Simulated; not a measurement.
LaNbO4 in space group I4_1/a (No. 88; La on 4a, Nb on 4b, O on 16f) under volume change, plane-wave PAW PBEsol, shape and atoms relaxed at each volume.

```tsv
V (Å³/atom)	E − E(relaxed) (meV/atom)	P (GPa)	gap on the k-mesh (eV)
12.572	45.8	12.64	4.01
12.987	19.4	7.86	4.08
13.401	4.7	3.69	4.13
13.815	0.0	0.00	4.16
14.230	4.3	-3.24	4.15
14.644	16.4	-6.08	4.13
15.059	35.4	-8.55	4.11
```

**Question.** What does a third-order Birch–Murnaghan fit give for V₀, B₀ and B′?

**Answer.** V₀ = 13.81 Å³/atom, B₀ = 115 GPa, B′ = 3.3.

The first step of the workflow began from a Materials Project structure, measured or hypothetical; the Crystallography Open Database files this formula in space group No. 88, but the cells were not matched. Whether it is the stable phase at ambient conditions was not checked. The PBEsol relaxation kept the symmetry of its start. At this level the phase is mechanically unstable. No spin polarisation was allowed. Scalar-relativistic: spin–orbit coupling is off unless named, which matters more the heavier the elements.

Potentials: the later of the program's two PAW sets.
